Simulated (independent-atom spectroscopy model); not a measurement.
# X-ray reflectivity of IrO₂ / PbS / SrTiO₃

Simulated: specular X-ray reflectivity by Parratt recursion with Névot-Croce roughness and Henke factors; no beam divergence or background; θ is the grazing angle of incidence, not 2θ. Photon energy 8047.8 eV; layers from the top.

```
 layer  density (g/cm³)  thickness (nm)  roughness of its top (nm)
  IrO₂            10.72             5.4                       0.67
   PbS             7.35            2.12                       0.39
SrTiO₃             5.12       substrate                        0.2
```

```
θ (°)  log₁₀ R
  0.1    -0.02
 0.15    -0.03
  0.2    -0.04
 0.25    -0.06
  0.3    -0.10
 0.35    -0.27
  0.4    -0.44
 0.45    -0.63
  0.5    -0.84
 0.55    -1.08
  0.6    -1.35
 0.65    -1.65
  0.7    -1.98
 0.75    -2.33
  0.8    -2.67
 0.85    -2.91
  0.9    -3.01
 0.95    -3.03
    1    -3.05
 1.05    -3.10
  1.1    -3.17
 1.15    -3.25
  1.2    -3.34
 1.25    -3.44
  1.3    -3.53
 1.35    -3.62
  1.4    -3.72
 1.45    -3.84
  1.5    -3.99
 1.55    -4.19
  1.6    -4.46
 1.65    -4.85
  1.7    -5.53
 1.75    -7.28
  1.8    -5.54
 1.85    -5.07
  1.9    -4.83
 1.95    -4.72
    2    -4.67
 2.05    -4.68
  2.1    -4.74
 2.15    -4.84
  2.2    -4.98
 2.25    -5.16
  2.3    -5.37
 2.35    -5.60
  2.4    -5.80
 2.45    -5.89
  2.5    -5.89
 2.55    -5.85
```

The reflectivity stays below one half from 0.4° on. Away from its ends the grid shows 2 minima deeper than 0.02 in log₁₀ R, and log₁₀ R is -5.9 at 2.55°.
